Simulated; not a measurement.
# CmF2 in the MoSi2-type structure

The computed numbers are results of PBEsol, scalar-relativistic (collinear spin) in a plane-wave PAW code at 420 eV, Γ-centred 14×14×14 mesh, 0.05 eV Gaussian smearing. The datasets are the program's generated set soft_2.

```
Cm F
1.0
    -1.64431    1.64431    3.66640
     1.64431   -1.64431    3.66640
     1.64431    1.64431   -3.66640
Cm F
1 2
Cartesian
  0.0000 0.0000 0.0000
  0.0000 0.0000 2.4771
  0.0000 0.0000 4.8557
```

This is a trial structure made by placing the elements on a prototype's sites, so it needn't be the stable form.

Magnetic state: ferromagnetic, site spin moments Cm 6.14 μB.

The cell is relaxed to zero pressure at this level.

Path: Γ–X–P–N–Γ–M–S | S0–Γ | X–R | G–M, with Γ = (0.000, 0.000, 0.000), X = (0.000, 0.000, 0.500), P = (0.250, 0.250, 0.250), N = (0.000, 0.500, 0.000), M = (0.500, 0.500, -0.500), S = (0.300, 0.700, -0.300), S0 = (-0.300, 0.300, 0.300), R = (-0.101, 0.101, 0.500), G = (0.500, 0.500, -0.101) in reciprocal vectors of the calculation's cell.

Is it a metal or an insulator, and if it has a gap, where are the band edges on this path?

A metal: bands cross the Fermi level.

Bands as a text map, energy in eV from the Fermi level (dashes), each leg drawn with the same width, + spin up, o spin down, # both:
```
  3.71 |  ++#o       oooo   +++ o +   ++++      o     +o             o + o   
  3.43 |     +    ooo    +o+                 +         o+        oooo #oo +  
  3.14 |   +oo####+++++++o+     o+             o +          #####++  ++o     
  2.86 |   o+  ++++++  +++                    +o      o     ++++++++++  o    
  2.57 |    +++     +++++ oo   o+               o      +           +++++ +   
  2.29 |   o      ++     ++   o                 +o   o +        +++    +#    
  2.00 |    ++++++         ooo  +o            o+  ooo   o   ++++         o   
  1.71 |                                     o  +     +                ++    
  1.43 |  o+              ++o  +               +                         oo  
  1.14 |  o+                +++   o      oooo    +   #o                   ooo
  0.86 |oo  ooooooooooooooooooooo#oooooooooooo#ooo###ooo#oooooooooooooooo+ oo
  0.57 |ooooooooooooooooooo#oooooooooooooooooooooooooooooooooooooooooooo#oooo
  0.29 |oo#o              ooooooooooooooooooo#oooooooooo ooo       ooooooo#oo
  0.00 |-ooooooooooooooooooo#oooooo---ooo####o---oooo##ooo--oooooooooooo--o##
 -0.29 |oo#                  ++++o#ooo  +      oo +++  +oooo            o    
 -0.57 |o                        + ooo +      o ++      ++oo             #   
 -0.86 | +                            #oo    o +                          o  
 -1.14 |                          ++ +   oooo +          ++                oo
 -1.43 |++                         ++                      +              +  
 -1.71 |+                           ++       +            ++                 
 -2.00 |                              +++   +                                
 -2.29 |                                 +++                               ++
 -2.57 |+                   ++++++++++++++++++++++++++++++++              +++
 -2.86 | ++++++++++++++++++++++++  +       +++++++++++++ ++ +++++++++++++++++
 -3.14 |+++++++++++++++++++++++++++++++++++++++++++++++++++++++++++++++++++++
 -3.43 | ++ ++++++++++++++++++++++++ ++++++++++++++++++++++ +++++++++++++++++
 -3.71 |+                           +                      +                 
 -4.00 |                                                                     
        Γ      X      P      N      Γ      M      SS       ΓX      RG       M
```

Without a U or exact exchange the f states pile up at the Fermi level, so the metal found here may be the functional's error. Scalar-relativistic only: spin–orbit splittings of the heavy atoms' levels are missing. Site moments are of spin, integrated over atomic spheres. Only parallel moments were tried, so the real magnetic order may be another.

A lower state of the open shells can't be excluded.

The run behind this (3 atoms in its input, 2 SCF iterations) took 21 s of wall time on 4 threads (processor not recorded). The program was a development build.
